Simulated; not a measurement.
A: Mg₂Sn (antifluorite type, space group Fm-3m), a = 6.816 Å, b = 6.816 Å, c = 6.816 Å, α = 90.00°, β = 90.00°, γ = 90.00°
B: SrVO$_{3}$ (cubic perovskite), a = 3.858 Å, b = 3.858 Å, c = 3.858 Å, α = 90.00°, β = 90.00°, γ = 90.00°
C: CsHgCl₃ (cubic perovskite), a = b = c = 5.3974 Å, α = β = γ = 90.00°
D: LaBi (rock salt), a = 6.6608 Å, b = 6.6608 Å, c = 6.6608 Å, α = 90.00°, β = 90.00°, γ = 90.00°

Scan: energy against volume (even scaling of the relaxed cell, symmetry kept). One method and one kind of scan serve all of them; meshes and ranges differ. All were relaxed with their symmetry unable to fall. At this level the bands of Mg2Sn touch or barely overlap; measurements give the solid a gap. LaBi is run without spin polarisation. Spin-orbit coupling is left out. SrVO3 is run without spin polarisation and with no Hubbard U.

Question: Rank these by bulk modulus (fitted) (highest first), as PBE (plane waves to 420 eV, PAW, scalar-relativistic) gives it.

Answer: B (181 GPa), D (47.2 GPa), A (40.5 GPa), C (27.8 GPa)

(A scan under strain: stresses follow from slopes of the energy per volume, elastic moduli from its curvatures.)
